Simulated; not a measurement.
## NaAcO₂ in the NaFeO2-type structure

Computed with an electronic-structure code (plane waves, PAW, 600 eV cutoff): PBE, scalar-relativistic, no spin polarisation, Γ-centred 8×8×8 mesh, 0.05 eV Gaussian smearing. The datasets are the program's generated set soft_2.

```
Na Ac O
1.0
     1.90999    1.10274    5.69527
    -1.90999    1.10274    5.69527
     0.00000   -2.20547    5.69527
Na Ac O
1 1 2
Cartesian
  0.0000 0.0000 8.5429
  0.0000 0.0000 0.0000
  0.0000 0.0000 4.4431
  0.0000 0.0000 12.6427
```

This is a trial structure made by placing the elements on a prototype's sites, so it needn't be the stable form.

Task: Which orbitals make up the states within about 0.6 eV of each band edge?

Result: Valence edge: O 2p 86 %. Conduction edge: Ac 7s 36 %, Na 3s 30 %, O 2s 19 %. Shares are among the projected shells; the gap is 2.84 eV.

Density of states (tetrahedra, averaged over 0.3 eV; states/eV per cell of 4 atoms; energy in eV from the Fermi level):

| E (eV) | DOS |
| --- | --- |
| -4.30 | 0.0 |
| -4.00 | 0.3 |
| -3.70 | 2.4 |
| -3.40 | 4.4 |
| -3.10 | 8.4 |
| -2.80 | 3.9 |
| -2.50 | 3.1 |
| -2.20 | 6.5 |
| -1.90 | 7.8 |
| -1.60 | 3.3 |
| -1.30 | 0.0 |
| -1.00 | 0.0 |
| -0.70 | 0.0 |
| -0.40 | 0.0 |
| -0.10 | 0.0 |
| 0.20 | 0.0 |
| 0.50 | 0.0 |
| 0.80 | 0.0 |
| 1.10 | 0.0 |
| 1.40 | 0.0 |
| 1.70 | 0.1 |
| 2.00 | 0.1 |
| 2.30 | 0.2 |
| 2.60 | 0.2 |
| 2.90 | 1.5 |
| 3.20 | 3.5 |
| 3.50 | 2.3 |
| 3.80 | 2.9 |
| 4.10 | 2.3 |

Formal charges Na⁺, Ac³⁺, O²⁻ balance and leave closed shells on every ion, so a band insulator is expected, and the gap is 2.84 eV.

The conduction edge mixes several shells, so no single label fits the gap.

Semilocal functionals underestimate band gaps, commonly by a third or more. Spin–orbit coupling, which matters for such heavy elements, is left out.

Run time: the PBE single point behind this (4 atoms in its input) took 19 s on 2 threads (processor not recorded). The program was a development build.
